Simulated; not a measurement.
How far is this VAs2 from the hull?

All numbers below come from DFT PBE, scalar-relativistic, plane waves, PAW. Settings: cutoff 420 eV, Γ-centred meshes spaced at most about 0.3 Å⁻¹, and about 0.25 Å⁻¹ or finer for metals (2π included), Gaussian smearing. No spin polarisation.

Energies over the elements count from the elements' standard structures at the same level, with no fitted energy shifts.

Temperature and zero-point effects are left out. The reference form of As is held partly by dispersion forces, which this level lacks.

The competitors are the elements and 6 reference phases of this chemical system (from databases or known types: V3As, V3As2, V4As3, V5As3, VAs, VAs2), relaxed at the same level; other known phases may be missing.

The candidate was reached from: PbCl2 type (P4_2/mnm).

```
CELL_PARAMETERS angstrom
6.15226 0.00000 0.00000
0.00000 6.15226 0.00000
0.00000 0.00000 3.11423
ATOMIC_POSITIONS crystal
V 0.00000 0.00000 0.00000
V 0.50000 0.50000 0.50000
As 0.28608 0.28608 0.00000
As 0.71391 0.71391 0.00000
As 0.78609 0.21391 0.50000
As 0.21391 0.78609 0.50000
```

**Question.** Where does it stand against these competitors?

**Answer.** Not the lowest form: another structure of the same formula lies lower. Its formation energy is -0.118 eV/atom. The lowest competing phase at this composition is this:

```
phase    space group             source  share of atoms  ΔE_f (eV/atom)
 VAs2  C2/m (No. 12)  Materials Project          1.0000          -0.398
```

The candidate lies 0.28 eV/atom above this phase. The candidate matches no cell in the subsets of the Crystallography Open Database and the Materials Project at hand. The margin is far too high for a likely synthesis. It has the rutile type.
